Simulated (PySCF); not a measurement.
## C3H3+ (propargyl cation, charge +1, singlet; SMILES C#C[CH2+]): values from several kinds of calculation

| quantity | value | level | conditions |
|---|---|---|---|
| highest occupied level | -15.20 eV | B3LYP/def2-TZVPD, PySCF | [1] |
| highest occupied level | -16.67 eV | M06-2X/def2-TZVPD, PySCF | [1] |
| highest occupied level | -14.19 eV | PBE/def2-TZVPD, PySCF | [1] |
| orbital gap | 3.94 eV | B3LYP/def2-TZVPD, PySCF | [1] |
| orbital gap | 6.58 eV | M06-2X/def2-TZVPD, PySCF | [1] |
| orbital gap | 2.06 eV | PBE/def2-TZVPD, PySCF | [1] |

[1] gas phase, geometry PBE0-D3(BJ)/def2-TZVP.

Read each number with its level of theory.
